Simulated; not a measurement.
Given:

TiTe₂:
```cif
data_Te2Ti
_chemical_formula_sum 'Ti1 Te2'
_space_group_name_H-M_alt 'P 1'
_space_group_IT_number 1
_cell_length_a 3.77142
_cell_length_b 3.77142
_cell_length_c 6.86624
_cell_angle_alpha 90.000
_cell_angle_beta 90.000
_cell_angle_gamma 120.000
loop_
_space_group_symop_operation_xyz
  'x, y, z'
loop_
_atom_site_label
_atom_site_type_symbol
_atom_site_fract_x
_atom_site_fract_y
_atom_site_fract_z
_atom_site_occupancy
Ti1 Ti 0.00000 0.00000 0.00000 1
Te1 Te 0.33333 0.66667 0.25176 1
Te2 Te 0.66667 0.33333 0.74824 1
```

This is the PBE-relaxed structure.

Q: All from plane-wave PAW PBE, unless another level is named. Estimate the electronic character.

A: metallic (no gap).

Q: Give the formation energy from the elements (no fitted shifts).

A: -0.70 eV/atom.

Q: Predict the density of states at the Fermi level.

A: 0.51 states/eV per atom (mean over ±0.08 eV).

Space group P-3m1 (CdI2 type). The PBE relaxation kept the symmetry of its start. No spin polarisation was allowed. A crystal of weakly bound layers computed without a dispersion correction: the cell and the soft elastic constants depend strongly on that. The references are the lowest solids computed at this level, not always the standard phases. Spin–orbit coupling is left out wherever it is not named.

Potentials: the later of the program's two PAW sets.
